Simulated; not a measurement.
ZrO$_{2}$ (P2_1/c) was relaxed and computed twice (plane waves, PAW), once with PBEsol and once with r²SCAN.

```csv
,run 1,run 2
cell,"a = 5.153 Å, b = 5.225 Å, c = 5.331 Å, α = 90.00°, β = 99.40°, γ = 90.00°","a = 5.128 Å, b = 5.212 Å, c = 5.296 Å, α = γ = 90.00°, β = 99.60°"
gap (eV),4.16,3.60
ΔH_f (eV/atom),-3.72,-3.47
```

**Question.** Which run used which functional?

**Answer.** Run 1 is r²SCAN, run 2 is PBEsol.

All cells were relaxed under the symmetry of their starts (and spin orders); stability against distortions was not tested throughout. Named crystals with no word on spin ran without spin polarisation. Scalar-relativistic: spin–orbit coupling is off unless named, which matters more the heavier the elements.

Potentials: the earlier of the program's two PAW sets. The files were generated under PBE; for other functionals the program regenerates the frozen cores, and for LDA and PBEsol the local potential too.

The program is a plane-wave DFT code.

Formation energies count from the lowest solids of the elements computed at the same level, not from gases.
